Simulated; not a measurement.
Input:

Input:
```yaml
crystal:
  lattice:
    - [1.5373499185, -5.7704244916, 0.0]
    - [1.5373499185, 5.7704244916, 0.0]
    - [0.0, 0.0, 3.1213305911]
  atoms:
    - { symbol: Al, position: [0.0, 0.0, 0.0] }
    - { symbol: W, position: [0.3562985038, 0.6437014962, 0.5] }
    - { symbol: W, position: [0.6437014962, 0.3562985038, 0.5] }
    - { symbol: B, position: [0.2053062827, 0.7946937173, 0.0] }
    - { symbol: B, position: [0.7946937173, 0.2053062827, 0.0] }
kpoints:
  mp_grid: { grid: [14, 14, 13] }
hamiltonian:
  xc: r2scan
  pseudopotentials: { kind: paw }
scf:
  occupations: { method: gaussian, width: 0.05 }
relax:
  f_tol: 0.002
  max_steps: 60
  cell: { stress_tol: 0.03 }
output: { eigenvalues: true }
```

Output (shortened):

```
Pseudopotential: Al, paw, valence charge 3
Pseudopotential: W, paw, valence charge 14
Pseudopotential: B, paw, valence charge 3
Functional definition: r2SCAN
Crystal: 5 atoms, lattice volume = 55.380 Å³
Basis set: ecut = 500 eV, 1415 PW (Γ), exchange–correlation on 180×180×96 points (64 copies of the dense FFT grid, shifted against one another)
Bands: 24, of which v1, the nominal top of the filled ones, is band 19 counted from 1 (18 counted from 0)
Symmetry: 8 space group operations
Space group: Cmmm (ITA 65), of the structure as read, at distance tolerance 3.8e-5 Å
k-points: 399 of 2548
SCF 1 converged in 6 iterations: F = -21649.599874 eV  dr2 = 3.66e-8
relax step   1: F+E_penalty+E_count = -21649.59987429 eV  Δ(F+E_penalty+E_count) = +0.000e0 eV  max|allowed force component| = 3.414e-2 eV/Å  Δτ_max = 0.0000 Å  P = +0.068 GPa  Ω = 55.380 Å³  (6 SCF iters, dr2 threshold 1.00e-7 eV, accepted)
Crystal: 5 atoms, lattice volume = 55.424 Å³
SCF 2 converged in 5 iterations: F = -21649.599927 eV  dr2 = 9.44e-9
relax step   2: F+E_penalty+E_count = -21649.59992722 eV  Δ(F+E_penalty+E_count) = -5.294e-5 eV  max|allowed force component| = 3.334e-2 eV/Å  Δτ_max = 0.0024 Å  P = -0.059 GPa  Ω = 55.424 Å³  energy of the carried Pulay correction = -1.576e-5 eV  (5 SCF …
Crystal: 5 atoms, lattice volume = 55.400 Å³
SCF 3 converged in 5 iterations: F = -21649.599993 eV  dr2 = 3.32e-9
relax step   3: F+E_penalty+E_count = -21649.59999257 eV  Δ(F+E_penalty+E_count) = -6.535e-5 eV  max|allowed force component| = 6.973e-3 eV/Å  Δτ_max = 0.0013 Å  P = -0.006 GPa  Ω = 55.400 Å³  energy of the carried Pulay correction = -7.336e-6 eV  (5 SCF …
Crystal: 5 atoms, lattice volume = 55.397 Å³
SCF 4 converged in 4 iterations: F = -21649.599997 eV  dr2 = 5.83e-10
relax step   4: F+E_penalty+E_count = -21649.59999679 eV  Δ(F+E_penalty+E_count) = -4.218e-6 eV  max|allowed force component| = 3.981e-3 eV/Å  Δτ_max = 0.0002 Å  P = +0.007 GPa  Ω = 55.397 Å³  energy of the carried Pulay correction = -6.187e-6 eV  (4 SCF …
Crystal: 5 atoms, lattice volume = 55.401 Å³
SCF 5 converged in 5 iterations: F = -21649.599995 eV  dr2 = 4.16e-11
relax step   5: F+E_penalty+E_count = -21649.59999537 eV  Δ(F+E_penalty+E_count) = +1.414e-6 eV  max|allowed force component| = 2.996e-3 eV/Å  Δτ_max = 0.0005 Å  P = -0.006 GPa  Ω = 55.401 Å³  energy of the carried Pulay correction = -7.505e-6 eV  (5 SCF …
Crystal: 5 atoms, lattice volume = 55.398 Å³
SCF 6 converged in 5 iterations: F = -21649.599998 eV  dr2 = 1.25e-11
relax step   6: F+E_penalty+E_count = -21649.59999766 eV  Δ(F+E_penalty+E_count) = -8.703e-7 eV  max|allowed force component| = 6.207e-4 eV/Å  Δτ_max = 0.0003 Å  P =  0.000 GPa  Ω = 55.398 Å³  energy of the carried Pulay correction = -6.616e-6 eV  (5 SCF iters, accepted)
Crystal: 5 atoms, lattice volume = 55.398 Å³
SCF 7 converged in 3 iterations: F = -21649.600003 eV  dr2 = 2.73e-12
relax step   7: F+E_penalty+E_count = -21649.60000260 eV  Δ(F+E_penalty+E_count) = -4.941e-6 eV  max|allowed force component| = 6.194e-4 eV/Å  Δτ_max = 0.0000 Å  P =  0.000 GPa  Ω = 55.398 Å³  stress off target by 2.08e-3 GPa  SCF on the basis re-selected at …
SCF converged after 3 iterations
Stability not checked: this state was not tested for a lower state beside it, because too few of the mixer's solves of this state at the end of the SCF gave a …
Free energy (F): -21649.600003 eV
Harris-Foulkes:  -21649.600003 eV  (|F-HF|=2.18e-11)
Internal energy: -21649.597812 eV  (E = F + TS)
E sigma→0 (E₀):  -21649.598907 eV
Entropy (-TS):   -0.002191 eV (-0.438 meV/atom)
Fermi energy:    18.134170 eV
--- Per-component energies (eV) ---
  E_band       = -214.920602
  E_kinetic    = 1034.696725
  E_local      = -1832.196580  (includes V_loc(G=0)·N_el)
  E_nonlocal   = 32.852794
  E_hartree    = 717.531307
  E_xc         = -602.316610
  E_vxc        = -640.794528  (∫ρ·V_xc dr)
  E_paw        = -17820.623686  (= ΣΔE_a)
  E_vpaw       = -277.108130  (= ΣTr[D̂ρ^β])
  E_aug_tail   = -0.000102  (compensation charges beyond the density's cutoff)
  E_vtau       = 32.566579  (kinetic-family band-sum trace: ∫τ·v_τ [+ j·A + Jᵃ·Aᵃ] dr)
  E_ewald      = -3178.268769
  E_core_change = -1.272890  (= ΣΔE_core)
  E_smearing   = -0.002191  (= −TS)
  E_closure    =  0.000000  (closes the sum)
  Σ components = -21649.600003   (vs F -21649.600003, Δ=0.00e0)
--- Forces (eV/Å), atoms counted from 1 ---
  atom   1  Al     0.00000000     0.00000000     0.00000000
  atom   2  W      0.00000000     0.00016476     0.00000000
  atom   3  W      0.00000000    -0.00016476     0.00000000
  atom   4  B      0.00000000     0.00061935     0.00000000
  atom   5  B      0.00000000    -0.00061935     0.00000000
  max |Σ_I F_I| component: 1.08e-19 eV/Å
--- Stress (GPa, compression-positive) ---
        0.000564       0.000000       0.000000
        0.000000       0.001256       0.000000
        0.000000       0.000000      -0.002078
  P = ⅓ Tr σ = -0.0001 GPa (-0.001 kbar)
--- Band table (eV; the first three rows and the last of 399) ---
  k-point 0: bands = ["-57.6134", "-57.5753", "-21.5645", "-21.2815", "-21.1971", "-21.1878", "-21.0612", "-21.0368", "3.7016", "8.2477", "10.0578", "13.7005", "13.7835", "13.9591", "13.9606", "14.4279", "19.0507", "19.1072", "19.6908", "19.8141", "19.9788", …
  k-point 1: bands = ["-57.6126", "-57.5745", "-21.5618", "-21.3014", "-21.2153", "-21.1857", "-21.0594", "-21.0352", "3.8075", "8.3751", "9.9573", "13.4976", "13.7310", "14.0096", "14.1370", "14.5542", "18.5849", "19.0143", "19.2338", "19.4632", "19.8997", …
  k-point 2: bands = ["-57.6105", "-57.5725", "-21.5543", "-21.3562", "-21.2656", "-21.1798", "-21.0545", "-21.0306", "4.1121", "8.7450", "9.6985", "13.1442", "13.5702", "14.1238", "14.3744", "14.9031", "17.9914", "18.4363", "18.5064", "19.3110", "19.5720", …
  k-point 398: bands = ["-57.5977", "-57.5650", "-21.6066", "-21.5145", "-21.4434", "-21.1572", "-21.0854", "-21.0243", "5.9775", "9.7235", "10.1941", "11.7038", "12.5891", "13.7471", "14.0411", "14.8025", "16.4632", "17.0640", "17.2077", "20.4154", …
--- Relaxed structure (6 steps of the walk, 5 accepted, 1 SCFs on fresh bases) ---
  F+E_penalty+E_count = -21649.60000260 eV   max|allowed force component| = 6.194e-4 eV/Å   (the final SCF, on the basis selected at the relaxed cell)
  cell:  # Å, volume = 55.3984 Å³
    - [1.538628639319883, -5.765795368667222, 0.0]
    - [1.538628639319883, 5.765795368667222, 0.0]
    - [0.0, 0.0, 3.122295105683421]
  atoms:
    - { symbol: Al, position: [0.0, 0.0, 0.0] }
    - { symbol: W, position: [0.35620575701238855, 0.6437942429876113, 0.49999999999999994] }
    - { symbol: W, position: [0.6437942429876113, 0.35620575701238855, 0.49999999999999994] }
    - { symbol: B, position: [0.2052333979027926, 0.7947666020972073, 0.0] }
    - { symbol: B, position: [0.7947666020972073, 0.2052333979027926, 0.0] }
```

Cost: roughly 8 core-minutes on shared cores.

The start of the workflow was typed in or built on a structure type; neither database checked (COD, Materials Project) lists it. Its standing as an ambient phase is unchecked. Symmetry was held in the r²SCAN relaxation; its stability against distortions is not shown here. No spin polarisation was allowed. Scalar-relativistic: spin–orbit coupling is off unless named, which matters more the heavier the elements.

Potentials: the later of the program's two PAW sets.

The program is a plane-wave DFT code.
